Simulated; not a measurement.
NbSiO:
```
NbSiO
1.0
    3.28218     0.00000     0.00000
    0.00000     3.28218     0.00000
    0.00000     0.00000     6.94003
Nb Si O
2 2 2
Direct
  0.00000   0.50000   0.70155
  0.50000   0.00000   0.29845
  0.00000   0.00000   0.00000
  0.50000   0.50000   0.00000
  0.50000   0.00000   0.60885
  0.00000   0.50000   0.39115
```

Relaxed with PBE.

Which orbitals make up the states near the Fermi level at the PBE level (PAW)?

Within 0.5 eV of the Fermi level: Nb 4d 76 %, O 2p 8 %, Si 3p 5 %. Projections are on Löwdin-orthogonalised atomic valence shells; empty p or d shells of many metals are not among them.

Tabulate the density of states.

States/eV per cell of 6 atoms, in 0.25 eV bins, energy from the Fermi level.

| E (eV) | total | Nb 4d | O 2p | Si 3p |
|---|---|---|---|---|
| -7.85 | 0.70 | 0.16 | 0.11 | 0.23 |
| -7.60 | 1.01 | 0.23 | 0.34 | 0.25 |
| -7.35 | 3.29 | 0.73 | 1.70 | 0.41 |
| -7.10 | 6.63 | 1.38 | 3.86 | 0.68 |
| -6.85 | 2.87 | 0.56 | 1.66 | 0.27 |
| -6.60 | 2.61 | 0.54 | 1.44 | 0.31 |
| -6.35 | 2.64 | 0.50 | 1.38 | 0.42 |
| -6.10 | 3.55 | 0.71 | 1.92 | 0.50 |
| -5.85 | 8.01 | 1.84 | 5.26 | 0.44 |
| -5.60 | 4.41 | 0.93 | 2.82 | 0.38 |
| -5.35 | 5.26 | 1.01 | 3.33 | 0.62 |
| -5.10 | 4.50 | 0.67 | 2.93 | 0.61 |
| -4.85 | 3.66 | 0.47 | 2.33 | 0.63 |
| -4.60 | 3.94 | 0.47 | 2.73 | 0.51 |
| -4.35 | 2.05 | 0.33 | 1.08 | 0.47 |
| -4.10 | 1.80 | 0.34 | 0.72 | 0.58 |
| -3.85 | 1.58 | 0.39 | 0.35 | 0.67 |
| -3.60 | 1.82 | 0.49 | 0.34 | 0.81 |
| -3.35 | 2.49 | 0.77 | 0.40 | 1.13 |
| -3.10 | 4.27 | 1.61 | 0.62 | 1.82 |
| -2.85 | 4.78 | 2.06 | 0.75 | 1.77 |
| -2.60 | 3.96 | 1.61 | 0.78 | 1.40 |
| -2.35 | 2.31 | 1.17 | 0.29 | 0.74 |
| -2.10 | 1.11 | 0.56 | 0.10 | 0.37 |
| -1.85 | 0.86 | 0.47 | 0.07 | 0.26 |
| -1.60 | 0.89 | 0.52 | 0.07 | 0.24 |
| -1.35 | 0.96 | 0.60 | 0.08 | 0.22 |
| -1.10 | 1.25 | 0.82 | 0.12 | 0.23 |
| -0.85 | 0.71 | 0.48 | 0.07 | 0.10 |
| -0.60 | 2.16 | 1.60 | 0.20 | 0.20 |
| -0.35 | 1.92 | 1.44 | 0.20 | 0.14 |
| -0.10 | 4.08 | 3.31 | 0.31 | 0.18 |
| 0.15 | 3.54 | 2.67 | 0.28 | 0.17 |
| 0.40 | 3.22 | 2.34 | 0.26 | 0.20 |
| 0.65 | 3.20 | 2.27 | 0.26 | 0.17 |
| 0.90 | 4.54 | 3.29 | 0.37 | 0.26 |
| 1.15 | 4.45 | 3.25 | 0.42 | 0.29 |
| 1.40 | 4.64 | 3.38 | 0.47 | 0.37 |
| 1.65 | 3.61 | 2.55 | 0.38 | 0.28 |
| 1.90 | 5.42 | 3.70 | 0.44 | 0.38 |
| 2.15 | 6.22 | 4.23 | 0.55 | 0.63 |
| 2.40 | 4.84 | 3.16 | 0.60 | 0.52 |
| 2.65 | 5.78 | 3.74 | 0.73 | 0.64 |
| 2.90 | 3.90 | 2.50 | 0.53 | 0.44 |
| 3.15 | 3.33 | 1.98 | 0.47 | 0.45 |
| 3.40 | 2.44 | 1.23 | 0.29 | 0.49 |
| 3.65 | 2.41 | 1.03 | 0.24 | 0.60 |
| 3.90 | 2.19 | 0.78 | 0.17 | 0.61 |
| 4.15 | 2.14 | 0.66 | 0.14 | 0.63 |
| 4.40 | 1.95 | 0.50 | 0.11 | 0.51 |
| 4.65 | 2.82 | 0.53 | 0.14 | 0.58 |

Space group P4/nmm. The start of the workflow was typed in or built on a structure type; neither database checked (COD, Materials Project) lists it. Its standing as an ambient phase is unchecked. The PBE relaxation kept the symmetry of its start; its stability against distortions is not shown here. The workflow began spin-polarised and lost its moments. Scalar-relativistic: spin–orbit coupling is off unless named, which matters more the heavier the elements.

Potentials: the earlier of the program's two PAW sets.
